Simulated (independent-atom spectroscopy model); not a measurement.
X-ray reflectivity of Si / MgO

Model calculation of the specular X-ray reflectivity by Parratt recursion with Névot-Croce roughness and Henke factors; no beam divergence or background; θ is the grazing angle of incidence, not 2θ. Photon energy 8047.8 eV; layers from the top.

```tsv
layer	density (g/cm³)	thickness (nm)	roughness of its top (nm)
Si	2.26	6.31	0.63
MgO	3.58	substrate	0.9
```

```
θ (°)  log₁₀ R
  0.1    -0.01
 0.15    -0.01
  0.2    -0.02
 0.25    -0.04
  0.3    -1.14
 0.35    -2.23
  0.4    -3.28
 0.45    -3.05
  0.5    -2.81
 0.55    -2.75
  0.6    -2.78
 0.65    -2.86
  0.7    -2.98
 0.75    -3.14
  0.8    -3.33
 0.85    -3.56
  0.9    -3.83
 0.95    -4.13
    1    -4.45
 1.05    -4.69
  1.1    -4.76
 1.15    -4.73
  1.2    -4.69
 1.25    -4.69
  1.3    -4.72
 1.35    -4.78
  1.4    -4.88
 1.45    -5.01
  1.5    -5.17
 1.55    -5.35
  1.6    -5.54
 1.65    -5.72
  1.7    -5.89
 1.75    -6.02
  1.8    -6.11
 1.85    -6.17
  1.9    -6.22
 1.95    -6.29
    2    -6.37
 2.05    -6.46
  2.1    -6.57
 2.15    -6.70
  2.2    -6.84
 2.25    -6.98
  2.3    -7.13
 2.35    -7.27
  2.4    -7.40
 2.45    -7.52
  2.5    -7.63
 2.55    -7.74
  2.6    -7.85
 2.65    -7.96
  2.7    -8.08
 2.75    -8.20
  2.8    -8.33
 2.85    -8.46
  2.9    -8.60
 2.95    -8.74
    3    -8.88
```

The reflectivity stays below one half from 0.3° on. Away from its ends the grid shows 2 minima deeper than 0.02 in log₁₀ R, and log₁₀ R is -8.9 at 3°.
